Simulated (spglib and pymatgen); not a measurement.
YSF in P4/nmm

```cif
data_F2S2Y2
_chemical_formula_sum 'Y2 S2 F2'
_space_group_name_H-M_alt 'P4/nmm :1'
_space_group_IT_number 129
_space_group_name_Hall 'P 4ab 2ab -1ab'
_cell_length_a 3.77299
_cell_length_b 3.77299
_cell_length_c 6.82667
_cell_angle_alpha 90.000
_cell_angle_beta 90.000
_cell_angle_gamma 90.000
loop_
_space_group_symop_operation_xyz
  'x, y, z'
  '-y+1/2, x+1/2, z'
  '-x, -y, z'
  'y+1/2, -x+1/2, z'
  'x+1/2, -y+1/2, -z'
  '-y, -x, -z'
  '-x+1/2, y+1/2, -z'
  'y, x, -z'
  '-x+1/2, -y+1/2, -z'
  'y, -x, -z'
  'x+1/2, y+1/2, -z'
  '-y, x, -z'
  '-x, y, z'
  'y+1/2, x+1/2, z'
  'x, -y, z'
  '-y+1/2, -x+1/2, z'
loop_
_atom_site_label
_atom_site_type_symbol
_atom_site_symmetry_multiplicity
_atom_site_Wyckoff_symbol
_atom_site_fract_x
_atom_site_fract_y
_atom_site_fract_z
_atom_site_occupancy
Y1 Y 2 c 0.00000 0.50000 0.22723 1
S1 S 2 c 0.50000 0.00000 0.35443 1
F1 F 2 a 0.00000 0.00000 0.00000 1
```

Problem. Describe the stacking of atomic layers parallel to (100) and the surface mesh of an ideal cut.

Solution. Surface mesh 3.773 Å × 6.827 Å, angle 90.0°, area 25.76 Å². The stacking repeats (up to a lateral shift) every 3.773 Å. Layers (atoms within 0.1 Å grouped), per mesh:

```
layer  height (Å)  atoms  gap to next (Å)
-----  ----------  -----  ---------------
1            0.00  F S Y             1.89
2            1.89  F S Y             1.89
```

The structure is the DFT-relaxed one (GGA, GGA+U or r2SCAN) of Materials Project entry mp-10086. By spglib and pymatgen, symprec 0.01 Å.
